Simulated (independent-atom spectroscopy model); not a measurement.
## NiO: X-ray fluorescence

Material: NiO, density 6.67 g/cm³ (nominal value). Simulated primary fluorescence of a thick homogeneous sample (Sherman equation, xraylib cascade cross sections); no secondary enhancement or detector response. Only a fixed set of main lines is modelled (Kα, Kβ; from Sc Lℓ, Lη, Lα, Lβ1-4,6,15, Lγ1-3; from Gd Mα and Mβ, which are rough), and Siegbahn partners within 80 eV are merged at their weighted mean. Lines under 1 keV or 0.3 % are left out.

Input settings:

```yaml
task: "xrf"
elements: ["Ni", "O"]
counts: [1, 1]
density: 6.67   # g/cm^3
photon_energy: 17.479   # keV
incidence_angle: 60   # deg
take_off_angle: 40   # deg
```

Conditions: 17.479 keV photons, incidence 60°, take-off 40° from the surface.

```
energy (keV)  assignment  relative intensity  depth (μm)
       7.472    Ni Kα1,2               100.0          12
       8.265    Ni Kβ1,3                16.1          15
```

The depth is the 1/e sampling depth of each line in this geometry.

No peak is listed for O: its lines are not excited, lie outside the range or fall under the cut.
